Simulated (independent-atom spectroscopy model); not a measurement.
Calculated thin-foil intensities (RBEB ionisation, xraylib yields and rates) for an ideal detector. Only a fixed set of main lines is modelled (Kα, Kβ; from Sc Lℓ, Lη, Lα, Lβ1-4,6,15, Lγ1-3; from Gd Mα and Mβ, which are rough), and Siegbahn partners within 80 eV are merged at their weighted mean. Lines under 0.5 % are left out. Conditions: 200 keV beam, spectrum up to 10 keV.

Problem. Every element of the compound shows at least one peak. Which elements are present, and in what ratio?

| energy (keV) | relative intensity |
| --- | --- |
| 0.678 | 6.1 |
| 0.693 | 1.6 |
| 0.743 | 5.7 |
| 0.760 | 1.5 |
| 0.776 | 70.0 |
| 0.791 | 20.0 |
| 0.851 | 76.9 |
| 0.866 | 3.9 |
| 0.868 | 21.2 |
| 0.940 | 4.1 |
| 1.405 | 100.0 |
| 1.449 | 34.2 |
| 6.151 | 3.5 |
| 6.925 | 84.3 |
| 6.944 | 81.8 |
| 7.058 | 0.96 |
| 7.472 | 82.4 |
| 7.649 | 11.4 |
| 7.745 | 6.8 |
| 7.811 | 35.8 |
| 7.909 | 0.83 |
| 7.939 | 9.3 |
| 8.189 | 13.9 |
| 8.265 | 11.2 |
| 9.088 | 6.3 |
| 9.412 | 4.0 |

In this model the signal per atom, relative to the largest, is 0.843 for the peak at 6.925, 0.824 for the peak at 7.472, 1.00 for the peak at 1.405.

Solution. ErCoNi. Assignments: 0.678 Co Lℓ, 0.693 Co Lη, 0.743 Ni Lℓ, 0.760 Ni Lη, 0.776 Co Lα1,2, 0.791 Co Lβ1, 0.851 Ni Lα1,2, 0.866 Co Lβ3,4, 0.868 Ni Lβ1, 0.940 Ni Lβ3,4, 1.405 Er Mα1,2, 1.449 Er Mβ, 6.151 Er Lℓ, 6.925 Co Kα1,2, 6.944 Er Lα1,2, 7.058 Er Lη, 7.472 Ni Kα1,2, 7.649 Co Kβ1,3, 7.745 Er Lβ4, 7.811 Er Lβ1, 7.909 Er Lβ6, 7.939 Er Lβ3, 8.189 Er Lβ2,15, 8.265 Ni Kβ1,3, 9.088 Er Lγ1, 9.412 Er Lγ2,3. Intensity over signal per atom gives Co 84.3/0.843 ≈ 100, Ni 82.4/0.824 ≈ 100, Er 100.0/1.00 ≈ 100, in the ratio 1 : 1 : 1.
